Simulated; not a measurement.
## Energy ranking of CrB₂W structures

Method: DFT PBE, scalar-relativistic, plane waves, PAW. Settings: cutoff 420 eV, Γ-centred meshes spaced at most about 0.3 Å⁻¹, and about 0.25 Å⁻¹ or finer for metals (2π included), Gaussian smearing. Spin is collinear in cells that carry moments; the others ran without spin or lost their moments.

The zero of energy is the elements' standard structures at the same level; no fitted shifts are applied.

Temperature and zero-point effects are left out. The comparison covers the computed candidates alone. Spin–orbit coupling, which can matter for W, is left out. Another magnetic order may lie lower.

Invented guesses were relaxed alike, and ends that match in structure, energy and magnetic state were merged. ΔE counts from the first row. Coordination counts B atoms around Cr and W (those within 1.25 times the shortest such distance or 1.15 times the sum of covalent radii; the shortest distance is added where it is long for a bond). The ends were matched against large subsets of the Crystallography Open Database and the Materials Project, so a missing match doesn't prove that a structure is unreported.

```
#  reached from  type and space group  atoms  Å³/atom           coordination  ΔE (meV/atom)  gap on mesh (eV)                                            moments  in databases
1   random cell       P-3m1 (No. 164)      4     10.5              Cr 6, W 6              0              0.00                                               none      no match
2   random cell         R3m (No. 160)      4     11.8              Cr 4, W 4            265              0.00                                   parallel, 1.7 μB      no match
3   random cell      P6/mmm (No. 191)      4     16.0  Cr 12 from 3.4 Å, W 6           1486              0.00  parallel, 3.5 μB, with smaller opposite ones on W      no match
```

The lowest: Space group P-3m1 (No. 164), trigonal, a = 2.859 Å, c = 5.929 Å. Cr has 6 B at 2.14 Å, 6 Cr at 2.86 Å and 2 W at 2.96 Å; around B lie 3 Cr at 2.14 Å and 3 W at 2.30 Å; around W lie 6 B at 2.30 Å, 6 W at 2.86 Å and 2 Cr at 2.96 Å. Its energy over the elements is +0.12 eV/atom. A positive value: parting into the elements would lower its energy. An observed structure of this formula, if there is one, may be missing.

```
Cr B W
1.0
     2.85862    0.00000    0.00000
    -1.42931    2.47564    0.00000
     0.00000    0.00000    5.92868
Cr B W
1 2 1
Direct
  0.00000 0.00000 0.00000
  0.33333 0.66667 0.76930
  0.66667 0.33333 0.23070
  0.00000 0.00000 0.50000
```

The second: Space group R3m (No. 160), trigonal, a = 3.701 Å, c = 11.978 Å. Cr has 1 B at 2.03 Å, 3 B at 2.16 Å, 3 W at 2.80 Å, 3 B at 2.90 Å and 3 W at 3.05 Å; B on its first site has 1 B at 1.65 Å, 1 W at 2.12 Å and 3 Cr at 2.16 Å; around B on its second site lie 1 B at 1.65 Å, 1 Cr at 2.03 Å and 3 W at 2.15 Å; around W lie 4 B at 2.12–2.15 Å, 3 Cr at 2.80 Å, 3 B at 2.84 Å and 3 Cr at 3.05 Å. Counting B atoms around Cr and W, the first has Cr 6, W 6 and the second has Cr 4, W 4. The second holds B–B pairs (shortest 1.65 Å); in the first the shortest B–B distance is 2.86 Å. Cells relaxed within their symmetry can be saddle points. Some types were kept out of the candidates beforehand, so the set may lack a known form.
